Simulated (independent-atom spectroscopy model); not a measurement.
## X-ray reflectivity of BN / Al₂O₃

Calculated: specular X-ray reflectivity by Parratt recursion with Névot-Croce roughness and Henke factors; no beam divergence or background; θ is the grazing angle of incidence, not 2θ. Photon energy 8047.8 eV; layers from the top.

| layer | density (g/cm³) | thickness (nm) | roughness of its top (nm) |
| --- | --- | --- | --- |
| BN | 1.93 | 22.8 | 0.27 |
| Al₂O₃ | 3.95 | substrate | 0.2 |

```csv
θ (°),log₁₀ R
0.09,0.00
0.13,0.00
0.17,0.00
0.21,-0.01
0.25,-0.05
0.29,-0.26
0.33,-1.44
0.37,-2.04
0.41,-1.66
0.45,-1.81
0.49,-2.45
0.53,-3.66
0.57,-2.56
0.61,-2.43
0.65,-2.72
0.69,-3.73
0.73,-3.58
0.77,-2.99
0.81,-2.99
0.85,-3.41
0.89,-5.09
0.93,-3.74
0.97,-3.37
1.01,-3.46
1.05,-4.02
1.09,-5.30
1.13,-3.93
1.17,-3.69
1.21,-3.86
1.25,-4.61
1.29,-5.02
1.33,-4.13
1.37,-3.99
1.41,-4.24
1.45,-5.23
1.49,-4.97
1.53,-4.33
1.57,-4.27
1.61,-4.61
1.65,-5.93
1.69,-5.00
1.73,-4.52
1.77,-4.53
1.81,-4.96
1.85,-6.53
1.89,-5.07
1.93,-4.72
1.97,-4.79
2.01,-5.33
2.05,-6.39
2.09,-5.17
2.13,-4.91
2.17,-5.04
2.21,-5.71
2.25,-6.19
2.29,-5.28
2.33,-5.10
2.37,-5.30
2.41,-6.12
2.45,-6.09
```

The reflectivity stays below one half from 0.33° on. Away from its ends the grid shows 12 minima deeper than 0.02 in log₁₀ R, and log₁₀ R is -6.1 at 2.45°.
